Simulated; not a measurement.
**CsC and its competing phases**

Theory: DFT PBE, scalar-relativistic, plane waves, PAW. Settings: cutoff 420 eV, Γ-centred meshes spaced at most about 0.3 Å⁻¹, and about 0.25 Å⁻¹ or finer for metals (2π included), Gaussian smearing. No spin polarisation.

Energies over the elements count from the elements' standard structures at the same level, with no fitted energy shifts.

All energies are static (0 K, no zero-point motion). In CsC Pm-3m, CsC8 P6/mmm an odd number of electrons in the primitive cell allows no gap without spin; a larger cell or a magnetic state could open one. The reference form of C is held partly by dispersion forces, which this level lacks.

The competitors are the elements and 1 reference phase of this chemical system (from databases or known types: CsC8), relaxed at the same level; some compounds that the Crystallography Open Database lists (CsC10) aren't among them, so the margin is a lower bound.

The candidate was reached from: TaW type (Cmmm), changed on relaxing.

```
Cs C
1.0
     3.82330    0.00000    0.00000
     0.00000    3.82330    0.00000
     0.00000    0.00000    3.82330
Cs C
1 1
Direct
  0.00000 0.00000 0.00000
  0.50000 0.50000 0.50000
```

The lowest competing mixture at this composition:

| phase | space group | source | share of atoms | ΔE_f (eV/atom) |
| --- | --- | --- | --- | --- |
| Cs | - | element | 0.4375 | -0.0025 |
| CsC8 | P6/mmm (No. 191) | Materials Project | 0.5625 | -0.052 |

The lowest database cell of Cs (-0.0025) lies slightly below the reference, hence the non-zero entry.

Task: What are the hull's energy here, the candidate's formation energy and its margin?

Result: The hull lies at -0.030 eV/atom, the weighted sum of the last column. The candidate has 2.737 eV/atom, which is at least 2.77 eV/atom above it. The candidate matches no cell in the subsets of the Crystallography Open Database and the Materials Project at hand. The margin is far too high for a likely synthesis. It has the caesium chloride type.
